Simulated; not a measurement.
Input file:

```yaml
crystal:
  lattice:
    - [3.9211785515, 0.0, 0.0]
    - [0.0, 6.0433999912, 0.0]
    - [0.0, 0.0, 6.1302251584]
  atoms:
    - { symbol: Ca, position: [0.0, 0.0, 0.0958799119] }
    - { symbol: Ca, position: [0.5, 0.5, 0.9041200881] }
    - { symbol: Mg, position: [0.5, 0.0, 0.5259980464] }
    - { symbol: Mg, position: [0.0, 0.5, 0.4740019536] }
basis:
  ecutwfc: 420
kpoints:
  mp_grid: { grid: [12, 8, 8] }
hamiltonian:
  xc: pbesol
scf:
  occupations: { method: gaussian, width: 0.1 }
output:
  forces: true
  stress: true
  eigenvalues: true
```

It can be run as
```bash
dft run input.yaml --threads 1 --pin off --backend cpu --events-out ev --progress --plain --runs-dir out  # memory cap (--max-ram) not shown
```

Level of theory: DFT PBEsol, scalar-relativistic, plane waves, PAW.

Abridged output (final results; tables in files aren't shown):

```
SCF 1 converged in 7 iterations: F = -7411.003002 eV  dr2 = 2.67e-8
SCF converged after 7 iterations
Free energy (F): -7411.003002 eV
Harris-Foulkes:  -7411.003002 eV  (|F-HF|=1.52e-8)
Internal energy: -7410.983110 eV  (E = F + TS)
E sigma→0 (E₀):  -7410.993056 eV
Entropy (-TS):   -0.019892 eV (-4.973 meV/atom)
Fermi energy:    4.271525 eV
--- Per-component energies (eV) ---
  E_band       = -1103.235412
  E_kinetic    = 697.695069
  E_local      = -5231.751680  (includes V_loc(G=0)·N_el)
  E_nonlocal   = 322.834939
  E_hartree    = 1850.211291
  E_xc         = -322.578493
  E_vxc        = -406.475103  (∫ρ·V_xc dr)
  E_paw        = -2237.213150  (= ΣΔE_a)
  E_vpaw       = -185.960116  (= ΣTr[D̂ρ^β])
  E_aug_tail   = -0.000016  (compensation charges beyond the density's cutoff)
  E_ewald      = -2490.536383
  E_core_change = 0.355313  (= ΣΔE_core)
  E_smearing   = -0.019892  (= −TS)
--- Forces (eV/Å), atoms counted from 1 ---
  atom   1  Ca     0.00000000     0.00000000    -0.41375426
  atom   2  Ca     0.00000000     0.00000000     0.41375426
  atom   3  Mg     0.00000000     0.00000000     0.61908772
  atom   4  Mg     0.00000000     0.00000000    -0.61908772
--- Stress (GPa, compression-positive) ---
       -1.250440       0.000000       0.000000
        0.000000      -3.130844       0.000000
        0.000000       0.000000      -2.112781
  P = ⅓ Tr σ = -2.1647 GPa (-21.647 kbar)
--- Band table (eV; the first three rows and the last of 175) ---
  k-point 0: bands = ["-71.6676", "-71.6674", "-38.6199", "-38.6182", "-38.6094", "-38.6089", "-38.6017", "-38.5970", "-37.5215", "-37.5075", "-18.6679", "-18.5950", "-18.5938", "-18.5520", "-18.5474", "-18.5132", "-0.6195", "2.9799", "3.3383", "3.5312", "3.5792", "5.4023", "5.6017", "6.0615", "6.1980", "6.7316", "7.2323", "7.2860"]
  k-point 1: bands = ["-71.6676", "-71.6674", "-38.6199", "-38.6182", "-38.6094", "-38.6089", "-38.6017", "-38.5970", "-37.5215", "-37.5075", "-18.6679", "-18.5950", "-18.5940", "-18.5520", "-18.5475", "-18.5132", "-0.5579", "2.6381", "3.0470", "3.5712", "4.2399", "5.2651", "5.4955", "6.2128", "6.2344", "6.7371", "7.0967", "7.3605"]
  k-point 2: bands = ["-71.6676", "-71.6674", "-38.6199", "-38.6182", "-38.6094", "-38.6089", "-38.6017", "-38.5970", "-37.5214", "-37.5075", "-18.6678", "-18.5951", "-18.5942", "-18.5520", "-18.5475", "-18.5132", "-0.3807", "1.9181", "3.2401", "3.5519", "4.9030", "4.9760", "5.3487", "6.2449", "6.5696", "6.7506", "6.9346", "7.3911"]
  k-point 174: bands = ["-71.6675", "-71.6675", "-38.6204", "-38.6204", "-38.6090", "-38.6090", "-38.5991", "-38.5991", "-37.5100", "-37.5100", "-18.6491", "-18.6491", "-18.5870", "-18.5870", "-18.5574", "-18.5574", "2.7531", "2.7531", "3.5521", "3.5521", "4.2280", "4.2280", "4.3278", "4.3278", "6.6810", "6.6810", "6.6838", "6.6838"]
```

The calculation finished and met its thresholds.

Run time: the PBEsol single point behind this (4 atoms in its input) took 54 s of wall time on one thread (processor not recorded). The program was a development build.
